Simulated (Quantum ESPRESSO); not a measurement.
# H$_{4}$BrN (changed cell): field gradients at the nuclei

```xyz
12
Lattice="5.7149 0.0000 0.0000 0.0000 5.7149 0.0000 0.0000 0.0000 4.1067" Properties=species:S:1:pos:R:3 pbc="T T T"
H      0.0000     4.8702     3.5102
H      3.7021     2.8574     3.5102
H      0.0000     0.8447     3.5102
H      2.0128     2.8574     3.5102
H      2.8574     3.7021     0.5965
H      0.8447     0.0000     0.5965
H      2.8574     2.0128     0.5965
H      4.8702     0.0000     0.5965
Br     0.0000     2.8574     2.2645
Br     2.8574     0.0000     1.8422
N      0.0000     0.0000     0.0000
N      2.8574     2.8574     0.0000
```
The cell was made here from a computed Materials Project entry: Br9 and its equivalents moved by 0.04 Å along (0.00, 0.00, 1.00), space group kept. The parent is H4BrN in P4/nmm; whether this form has been observed was not checked. Stability against distortions was not tested.

Computed: field gradients by a PBE PAW density (pw.x of a modified build of Quantum ESPRESSO, JTH datasets) with the all-electron reconstruction of Petrilli and co-workers, 30 Ha, k-mesh 4×4×6 through Γ.

```tsv
site	site symmetry	Vzz (a.u.)	η_Q	∣C_Q∣ (MHz)
H (atoms 1, 2, 3, 4, 5, 6, …)	m	0.289	0.00	0.19 (²H)
Br (atoms 9, 10)	4mm	-0.204	0.00	15.0 (⁷⁹Br)
N (atoms 11, 12)	-4m2	under 0.02	–	under 0.096 (¹⁴N)
```

Quadrupole moments taken as inputs (sizes, barn, from the tables of PySCF and pymatgen): ²H 0.00286, ⁷⁹Br 0.313, ¹⁴N 0.0204.

Principal values are ordered |Vxx| ≤ |Vyy| ≤ |Vzz|, η = (Vxx − Vyy)/Vzz, and C_Q = eQVzz/h is given by its size. Cores are frozen. Against all-electron runs on small test molecules, this scheme's |Vzz| missed by −3 to +1 % on H, −5 % on Br. The structure is static (0 K, no zero-point motion).
